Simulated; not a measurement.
BaZrO3:
```
BaZrO3
1.0
   -2.97274     2.97274     4.20599
    2.97274    -2.97274     4.20599
    2.97274     2.97274    -4.20599
Ba Zr O
2 2 6
Direct
  0.75000   0.25000   0.50000
  0.25000   0.75000   0.50000
  0.00000   0.00000   0.00000
  0.50000   0.50000   0.00000
  0.75000   0.75000   0.00000
  0.25000   0.25000   0.00000
  0.24285   0.74285   0.98571
  0.75715   0.25715   0.01429
  0.74285   0.75715   0.50000
  0.25715   0.24285   0.50000
```

Relaxed with r²SCAN. Special points in fractions of this cell's reciprocal vectors: Γ (0.000, 0.000, 0.000); X (0.000, 0.000, 0.500); P (0.250, 0.250, 0.250); N (0.000, 0.500, 0.000); M (0.500, 0.500, -0.500); S (0.375, 0.625, -0.375); S0 (-0.375, 0.375, 0.375); R (-0.250, 0.250, 0.500); G (0.500, 0.500, -0.250).

Problem. List the band energies nearest the valence-band maximum at these points for r²SCAN with spin–orbit coupling in a plane-wave PAW code.

Solution. In eV from the valence-band maximum; about four levels below and three above (degenerate sets whole), none deeper than 8.9 eV; points with the same levels are listed once.

```json
[
 {"k": "Γ", "below": "0.00 0.00 0.00 0.00", "above": "3.71 3.71 3.71 3.71"},
 {"k": "X", "below": "-0.42 -0.42 -0.05 -0.05", "above": "4.09 4.09 6.13 6.13 6.13 6.13"},
 {"k": "P", "below": "-0.43 -0.43 -0.43 -0.43", "above": "5.12 5.12 5.12 5.12"},
 {"k": "N", "below": "-0.53 -0.53 -0.53 -0.53", "above": "5.47 5.47 5.47 5.47"},
 {"k": "M", "below": "-0.42 -0.42 -0.05 -0.05", "above": "4.10 4.10 6.07 6.07"},
 {"k": "S", "below": "-0.77 -0.77 -0.20 -0.20", "above": "4.66 4.66 5.80 5.80"},
 {"k": "R", "below": "-0.43 -0.43 -0.43 -0.43", "above": "5.11 5.11 5.12 5.12"}
]
```

Space group I4/mcm (nearly cubic perovskite). The cell lies within 0.15 Å of space group Pm-3m (cubic perovskite), so the lower symmetry may be a remainder of the relaxation. The r²SCAN relaxation kept the symmetry of its start. The run is not spin-polarised.

Potentials: the later of the program's two PAW sets.
